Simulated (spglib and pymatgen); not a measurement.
# CaGaGeH: one structure

Input:

```cif
data_HCaGaGe
_chemical_formula_sum 'Ca1 Ga1 Ge1 H1'
_space_group_name_H-M_alt 'P 1'
_space_group_IT_number 1
_cell_length_a 4.15291
_cell_length_b 4.15291
_cell_length_c 4.79882
_cell_angle_alpha 90.000
_cell_angle_beta 90.000
_cell_angle_gamma 120.000
loop_
_space_group_symop_operation_xyz
  'x, y, z'
loop_
_atom_site_label
_atom_site_type_symbol
_atom_site_fract_x
_atom_site_fract_y
_atom_site_fract_z
_atom_site_occupancy
Ca1 Ca 0.33333 0.66667 0.00001 1
Ga1 Ga 0.00000 0.00000 0.56511 1
Ge1 Ge 0.66667 0.33333 0.42438 1
H1 H 0.00000 0.00000 0.92930 1
```

### Question
Determine the space group and list the independent atoms.

### Answer
Trigonal, point group 3m, Pearson symbol hP4; the primitive cell holds 4 atoms. Sites, in one of the equivalent choices of origin:

Space group P3m1 (No. 156); a = b = 4.153 Å, c = 4.799 Å, α = β = 90.00°, γ = 120.00°

```csv
atom,site,symmetry,x,y,z
Ca,1b,3m.,0.3333,0.6667,0.0000
Ga,1a,3m.,0.0000,0.0000,0.5651
Ge,1c,3m.,0.6667,0.3333,0.4244
H,1a,3m.,0.0000,0.0000,0.9293
```

Coordinates from mp-1018093 of the Materials Project (computed, not measured). By spglib and pymatgen, symprec 0.01 Å.
